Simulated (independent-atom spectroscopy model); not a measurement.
CuAgO₂: X-ray fluorescence

Material: CuAgO₂, density 7.087 g/cm³ (from a cell in the Crystallography Open Database). Calculated with the Sherman equation for a thick sample under monochromatic light: primary fluorescence only, ideal detector. Only a fixed set of main lines is modelled (Kα, Kβ; from Sc Lℓ, Lη, Lα, Lβ1-4,6,15, Lγ1-3; from Gd Mα and Mβ, which are rough), and Siegbahn partners within 80 eV are merged at their weighted mean. Lines under 1 keV or 0.3 % are left out.

Conditions: 40 keV photons, incidence 45°, take-off 45° from the surface.

```
energy (keV)  assignment  relative intensity  depth (μm)
       2.984    Ag Lα1,2                0.36         1.8
       8.041    Cu Kα1,2                 2.7         7.0
       8.905    Cu Kβ1,3                0.47         9.0
      21.990      Ag Kα2                52.3          38
      22.163      Ag Kα1               100.0          38
      24.932    Ag Kβ1,3                32.5          46
      25.456      Ag Kβ2                 5.7          47
```

The depth is the 1/e sampling depth of each line in this geometry.

Q: How do the shares of the listed intensity compare with the atomic fractions?

A: Ag: 98.4 % of the intensity, 25.0 % of the atoms; Cu: 1.6 % of the intensity, 25.0 % of the atoms. Excitation, fluorescence yield and absorption in the matrix differ from line to line. No peak is listed for O (not excited, outside the range or under the cut).
